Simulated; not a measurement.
CdTe (nearly rock salt, I4/mmm), DFT-r²SCAN+D4 with PAW potentials, all energies at zero smearing, with the estimated change up to a 700 eV cutoff added, with one set of potentials and settings (totals compare only within such a set). Cell of 8 atoms (4 Cd, 4 Te): -61056.440 eV.

```json
[
 {"element": "Cd", "reference phase": "P6_3/mmc, 2 atoms in the cell", "E (eV/atom)": "-8268.3261"},
 {"element": "Te", "reference phase": "P3_121, 3 atoms in the cell", "E (eV/atom)": "-6994.9777"}
]
```

Formation energy per atom, worked out: (-61056.440 − 4×(-8268.3261) − 4×(-6994.9777))/8 = -0.403 eV/atom (-39 kJ per mol of atoms), at 0 K, without zero-point energy or fitted corrections.

The start of the workflow was typed in or built on a structure type; the Crystallography Open Database files this formula in space group No. 225, but the cells were not matched. It is not the phase usual at ambient conditions (space group No. 216). The cell lies within 0.08 Å of space group Fm-3m (rock salt), so the lower symmetry may be a remainder of the relaxation. The cell was relaxed with r²SCAN+D4 under the symmetry of its start; its stability against distortions is not shown here. The references are the lowest solids computed at this level, not always the standard phases. Scalar-relativistic: spin–orbit coupling is off unless named, which matters more the heavier the elements.

Potentials: the later of the program's two PAW sets.
